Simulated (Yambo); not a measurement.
Yambo run on HgZnTe₂ (space group P-4m2, No. 115). The wavefunctions come from this Quantum ESPRESSO step (PBE, PseudoDojo stringent norm-conserving files, scalar-relativistic):

```
&CONTROL
  calculation = 'nscf'
  pseudo_dir = './pseudo'
  outdir = './out'
/
&SYSTEM
  ibrav = 0
  nat = 4
  ntyp = 3
  ecutwfc = 106.6
  ecutrho = 426.4
  occupations = 'fixed'
  force_symmorphic = .true.
  nbnd = 373
/
&ELECTRONS
  conv_thr = 4e-09
  diago_full_acc = .true.
  diago_thr_init = 1e-08
/
ATOMIC_SPECIES
Zn 65.3800 Zn.upf
Te 127.6000 Te.upf
Hg 200.5920 Hg.upf
CELL_PARAMETERS angstrom
  4.433610835000   0.000000000000   0.000000000000
  0.000000000000   4.433610835000   0.000000000000
  0.000000000000   0.000000000000   6.307412478000
ATOMIC_POSITIONS crystal
Zn   0.500000000000   0.500000000000   0.500000000000
Te   0.000000000000   0.500000000000   0.271234499400
Te   0.500000000000   0.000000000000   0.728765500600
Hg   0.000000000000   0.000000000000   0.000000000000
K_POINTS automatic
2 2 2 0 0 0
```

Yambo input:

```
rim_cut
gw0
dyson
el_el_corr
HF_and_locXC
ppa
em1d
RandQpts= 1000000
RandGvec= 1 Ry
EXXRLvcs= 106.6 Ry
VXCRLvcs= 426.4 Ry
Chimod= "HARTREE"
% BndsRnXp
 17 | 372 |
%
NGsBlkXp= 12 Ry
% LongDrXp
 1.0 | 1.0 | 1.0 |
%
PPAPntXp= 27.2114 eV
% GbndRnge
 1 | 372 |
%
GTermKind= "BG"
DysSolver= "n"
ExtendOut
% QPkrange
 1 | 1 | 44 | 45 |
 4 | 4 | 44 | 45 |
 5 | 5 | 44 | 45 |
 6 | 6 | 44 | 45 |
%
```

k points by index: 1 = Γ, 4 = R, 5 = M, 6 = A.

The o-*.qp file then holds:

```
#    K-point    Band    Eo [eV]    E [eV]    E-Eo [eV]    Vxc [eV]    Vnlxc [eV]    Sc|Eo [eV]    Sc|E [eV]    dSc/dw|Eo [eV]    Re(Z)    Im(Z)
#
    1    44    0.000000    -0.499266    -0.499266    -15.12302    -17.31671    1.572495    1.694418    -6.644173    0.803748    -0.001208
    1    45    0.151001    0.261272    0.110271    -13.18879    -9.059986    -3.992885    -4.018532    -6.323789    0.811426    -0.001176
    4    44    -0.674031    -1.223130    -0.549098    -14.05065    -16.46706    1.730856    1.867309    -6.761026    0.800983    -0.001318
    4    45    0.823427    0.851796    0.028369    -12.34303    -8.490417    -3.817713    -3.824244    -6.246105    0.813310    -0.001182
    5    44    -2.118807    -2.733186    -0.614379    -12.44741    -14.86617    1.651962    1.804379    -6.749601    0.801252    -0.001401
    5    45    1.325449    1.231348    -0.094102    -11.95629    -8.485454    -3.586326    -3.564941    -6.188928    0.814703    -0.001101
    6    44    -2.563965    -3.219896    -0.655931    -12.93758    -15.61170    1.852159    2.018192    -6.888901    0.797976    0.002041
    6    45    3.347488    3.505261    0.157773    -13.86772    -9.544610    -4.126868    -4.165333    -6.630975    0.804062    -0.001013
```
(The two width columns are left out.) Convergence of these settings isn't established.

Spin-orbit coupling is not included.

Geometry relaxed with PBEsol.

The structure is a Materials Project entry; no match was found in the copy of COD used, and its stability was not checked.
